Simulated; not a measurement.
An input:

Input:
```yaml
crystal:
  lattice:
    - [0.0, 1.9465012965, 1.9465012965]
    - [1.9465012965, 0.0, 1.9465012965]
    - [1.9465012965, 1.9465012965, 0.0]
  atoms:
    - { symbol: Pt, position: [0.0, 0.0, 0.0] }
kpoints:
  mp_grid: { grid: [18, 18, 18] }
basis: { xc_grid: 2 }
hamiltonian:
  xc: lda
  pseudopotentials: { paw: { folder: ./paw }, kind: paw }
scf:
  occupations: { method: gaussian, width: 0.1 }
relax:
  f_tol: 0.01
  max_steps: 60
  cell: { stress_tol: 0.015 }
output: { eigenvalues: true }
```

Question: How many symmetry operations and irreducible k-points will the run report?

Answer: 48 operations, 195 of 5832 k-points.

Question: With a cutoff of 420 eV, how many plane waves at Γ?

Answer: 283.

It took about 13 core-seconds (a rough figure) on shared server cores.

Space group Fm-3m (fcc (Cu type)). Symmetry was held in the LDA relaxation. No spin polarisation was allowed. Scalar-relativistic: spin–orbit coupling is off unless named, which matters more the heavier the elements.

Potentials: the earlier of the program's two PAW sets. The files were generated under PBE; for other functionals the program regenerates the frozen cores, and for LDA and PBEsol the local potential too.

The program is a plane-wave DFT code.
